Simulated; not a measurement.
The relaxed structure here is a generated cell of CdTe: the first start was made by placing the elements on the sites of a structure type, and the end was not matched to a known phase here, so it may be hypothetical. Known forms of CdTe include space group No. 216.

A relaxed structure of CdTe. Space group P4₂/mmc (No. 131). Method: PBEsol (plane waves to 420 eV, PAW, scalar-relativistic).

```cif
data_Cd2Te2
_chemical_formula_sum 'Cd2 Te2'
_space_group_name_H-M_alt 'P42/mmc'
_space_group_IT_number 131
_space_group_name_Hall '-P 4c 2'
_cell_length_a 4.27468
_cell_length_b 4.27468
_cell_length_c 7.78072
_cell_angle_alpha 90.000
_cell_angle_beta 90.000
_cell_angle_gamma 90.000
loop_
_atom_site_label
_atom_site_type_symbol
_atom_site_symmetry_multiplicity
_atom_site_Wyckoff_symbol
_atom_site_fract_x
_atom_site_fract_y
_atom_site_fract_z
_atom_site_occupancy
Cd1 Cd 2 c 0.00000 0.50000 0.00000 1
Te1 Te 2 e 0.00000 0.00000 0.25000 1
```

For CdTe, the volume per atom comes out as 35.54 Å³ and the band gap is zero (metallic). The density of states at the Fermi level comes out as about 0.38 states/eV/atom (0.05 eV Fermi–Dirac broadening, 11×11×6 k-mesh), the shortest distances is Cd–Te 2.89 Å and the k-mesh comes out as 11×11×6.

Band energies at high-symmetry points (eV from the Fermi level; labels of this space group; no spin-orbit coupling), from −5 eV up to 4.7 eV:

| point | energies |
|---|---|
| Γ | -1.80 -1.80 -1.17 -0.70 -0.18 -0.18 2.42 3.26 3.98 3.98 4.47 |
| X | -4.68 -3.14 -1.32 -0.54 -0.27 0.00 1.31 3.81 4.68 |
| M | -4.35 -4.35 -3.98 -2.83 -2.83 0.31 0.57 1.23 1.23 2.23 4.08 4.44 |
| Z | -4.08 -4.08 -1.44 -1.44 -0.79 -0.79 1.39 1.39 3.66 3.66 |
| R | -4.85 -3.75 -3.07 -2.96 -1.22 -0.19 1.47 1.54 2.57 4.02 |
| A | -4.29 -4.29 -3.03 -3.03 -2.09 -2.09 0.96 0.96 2.13 2.13 4.34 4.34 |

No spin polarisation in the result.

The run could not lower the symmetry of its start; a shaken copy of this end point relaxes with PBEsol to Pm (No. 6), 0.30 eV/atom lower.
